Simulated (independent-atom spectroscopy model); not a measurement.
## X-ray reflectivity of SiC / WSe₂ / GaN

Calculated: specular X-ray reflectivity by Parratt recursion with Névot-Croce roughness and Henke factors; no beam divergence or background; θ is the grazing angle of incidence, not 2θ. Photon energy 6930.3 eV; layers from the top.

```
layer  density (g/cm³)  thickness (nm)  roughness of its top (nm)
  SiC             2.83            2.19                       0.73
 WSe₂             8.49            44.4                        0.5
  GaN             6.15       substrate                       0.51
```

(θ (°), log₁₀ R): (0.070, -0.01), (0.090, -0.01), (0.110, -0.01), (0.130, -0.02), (0.150, -0.02), (0.170, -0.02), (0.190, -0.02), (0.210, -0.03), (0.230, -0.03), (0.250, -0.04), (0.270, -0.04), (0.290, -0.05), (0.310, -0.05), (0.330, -0.06), (0.350, -0.08), (0.370, -0.09), (0.390, -0.12), (0.410, -0.16), (0.430, -0.25), (0.450, -0.49), (0.470, -0.68), (0.490, -0.96), (0.510, -1.07), (0.530, -1.17), (0.550, -1.44), (0.570, -1.53), (0.590, -1.51), (0.610, -1.68), (0.630, -1.95), (0.650, -1.96), (0.670, -1.90), (0.690, -2.04), (0.710, -2.33), (0.730, -2.43), (0.750, -2.31), (0.770, -2.33), (0.790, -2.55), (0.810, -2.87), (0.830, -2.83), (0.850, -2.69), (0.870, -2.73), (0.890, -3.00), (0.910, -3.36), (0.930, -3.27), (0.950, -3.08), (0.970, -3.10), (0.990, -3.36), (1.010, -3.83), (1.030, -3.80), (1.050, -3.50)

The reflectivity stays below one half from 0.45° on. Away from its ends the grid shows 5 minima deeper than 0.02 in log₁₀ R, and log₁₀ R is -3.5 at 1.05°.
